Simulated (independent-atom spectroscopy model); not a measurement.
# X-ray reflectivity of GaAs / Si

Model calculation of the specular X-ray reflectivity by Parratt recursion with Névot-Croce roughness and Henke factors; no beam divergence or background; θ is the grazing angle of incidence, not 2θ. Photon energy 17479.3 eV; layers from the top.

| layer | density (g/cm³) | thickness (nm) | roughness of its top (nm) |
| --- | --- | --- | --- |
| GaAs | 5.22 | 13.2 | 0.98 |
| Si | 2.33 | substrate | 0.62 |

| θ (°) | log₁₀ R |
| --- | --- |
| 0.08 | -0.04 |
| 0.11 | -0.09 |
| 0.14 | -0.28 |
| 0.17 | -0.78 |
| 0.2 | -1.94 |
| 0.23 | -2.13 |
| 0.26 | -1.95 |
| 0.29 | -2.25 |
| 0.32 | -3.04 |
| 0.35 | -3.77 |
| 0.38 | -3.12 |
| 0.41 | -3.11 |
| 0.44 | -3.48 |
| 0.47 | -4.50 |
| 0.5 | -4.70 |
| 0.53 | -4.07 |
| 0.56 | -4.09 |
| 0.59 | -4.47 |
| 0.62 | -5.45 |
| 0.65 | -5.46 |
| 0.68 | -4.97 |
| 0.71 | -5.00 |
| 0.74 | -5.34 |
| 0.77 | -5.96 |
| 0.8 | -6.04 |
| 0.83 | -5.82 |
| 0.86 | -5.86 |
| 0.89 | -6.13 |
| 0.92 | -6.50 |
| 0.95 | -6.64 |
| 0.98 | -6.62 |
| 1.01 | -6.70 |
| 1.04 | -6.91 |
| 1.07 | -7.16 |
| 1.1 | -7.31 |
| 1.13 | -7.40 |
| 1.16 | -7.52 |
| 1.19 | -7.70 |
| 1.22 | -7.90 |
| 1.25 | -8.06 |
| 1.28 | -8.20 |
| 1.31 | -8.35 |
| 1.34 | -8.52 |
| 1.37 | -8.70 |
| 1.4 | -8.88 |

The reflectivity stays below one half from 0.17° on. Away from its ends the grid shows 6 minima deeper than 0.02 in log₁₀ R, and log₁₀ R is -8.9 at 1.4°.
